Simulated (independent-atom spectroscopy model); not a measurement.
Model calculation of the refractive index n = 1 − δ + i β from Henke atomic scattering factors, independent atoms; the tables cover 30 eV to 30 keV.

The intended calculation: Ag₂SnO₃, density 7.189 g/cm³, photon energy 9251.7 eV.

Question: This was typed. What does the program do?

```yaml
formula: Ag2SnO3
density: 7.189   # g/cm3
photon_energy: 45000   # eV
```

Answer: It refuses the input: photon energy outside the tables. The typed 45000 eV is above 30 keV. The sound input gives δ = 1.536e-05 and β = 1.015e-06.
